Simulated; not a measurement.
ScAg3:
```yaml
crystal:
  lattice:
    - [4.15765, 0.00000, 0.00000]
    - [0.00000, 4.15765, 0.00000]
    - [0.00000, 0.00000, 4.15765]
  atoms:
    - { symbol: Ag, position: [0.00000, 0.50000, 0.50000] }
    - { symbol: Ag, position: [0.50000, 0.50000, 0.00000] }
    - { symbol: Ag, position: [0.50000, 0.00000, 0.50000] }
    - { symbol: Sc, position: [0.00000, 0.00000, 0.00000] }
```

Relaxed with PBEsol. Special points in fractions of this cell's reciprocal vectors: Γ (0.000, 0.000, 0.000); X (0.000, 0.500, 0.000); M (0.500, 0.500, 0.000); R (0.500, 0.500, 0.500).

Task: List the band energies nearest the Fermi level at these points for DFT-PBEsol with PAW potentials.

Result: In eV from the Fermi level; about four levels below and three above (degenerate sets whole), none deeper than 8.9 eV; points with the same levels are listed once.

| k | below | above |
|---|---|---|
| Γ | -3.55 -3.24 -3.24 -3.24 | 0.88 0.88 1.40 1.40 1.40 |
| X | -4.18 -3.96 -3.83 -3.23 | 0.35 0.35 0.57 |
| M | -3.65 -2.04 -0.96 -0.96 | 0.79 0.79 1.64 |
| R | -0.71 -0.50 -0.50 -0.50 | 0.02 0.02 0.02 |

Space group Pm-3m (Cu3Au type). The start of the workflow was typed in or built on a structure type; neither database checked (COD, Materials Project) lists it. Its standing as an ambient phase is unchecked. The PBEsol relaxation kept the symmetry of its start; of distortions, only those at the zone centre were tested. No spin polarisation was allowed. Scalar-relativistic: spin–orbit coupling is off unless named, which matters more the heavier the elements.

Potentials: the earlier of the program's two PAW sets. The files were generated under PBE; for other functionals the program regenerates the frozen cores, and for LDA and PBEsol the local potential too.
